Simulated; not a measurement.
An input:

Input:
```yaml
crystal:
  lattice:
    - [3.2443749805, 0.0, 0.0]
    - [0.0, 3.2443749805, 0.0]
    - [0.0, 0.0, 3.2443749805]
  atoms:
    - { symbol: Hf, position: [0.0, 0.0, 0.0] }
    - { symbol: Os, position: [0.5, 0.5, 0.5] }
kpoints:
  mp_grid: { grid: [13, 13, 13] }
  band_path:
    path:
      - [[0.0, 0.0, 0.0], [0.0, 0.5, 0.0], [0.5, 0.5, 0.0], [0.0, 0.0, 0.0], [0.5, 0.5, 0.5], [0.0, 0.5, 0.0]]  # Γ-X-M-Γ-R-X
      - [[0.5, 0.5, 0.5], [0.5, 0.5, 0.0]]  # R-M
    npoints: 18
hamiltonian:
  xc: r2scan
  pseudopotentials: { kind: paw }
scf:
  n_extra_bands: 8
  convergence: { dr2_threshold: 0.0000000001 }
  occupations: { method: gaussian, width: 0.1 }
checkpoint: { write: metal.run }
output:
  forces: true
  stress: true
  eigenvalues: true
  cutoff_correction: 700 eV
  dos:
    e_range: [-15.0, 12.0]
    de: 0.05
    nscf_kmesh: { grid: [19, 19, 19] }
    projected: { site_lists: { cell: [Hf, Os] } }
```

### Question
How many symmetry operations and irreducible k-points will the run report?

### Answer
48 operations, 84 of 2197 k-points.

### Question
With a cutoff of 500 eV, how many plane waves at Γ?

### Answer
847.

It took very roughly 30 core-seconds on shared server cores.

Space group Pm-3m (CsCl type). The workflow started from a Materials Project entry (that database holds measured and hypothetical structures alike); the Crystallography Open Database files this formula in space group No. 221, but the cells were not matched. Its standing as an ambient phase is unchecked. Symmetry was held in the r²SCAN relaxation; its stability against distortions is not shown here. No spin polarisation was allowed. Scalar-relativistic: spin–orbit coupling is off unless named, which matters more the heavier the elements.

Potentials: the later of the program's two PAW sets.

The program is a plane-wave DFT code.
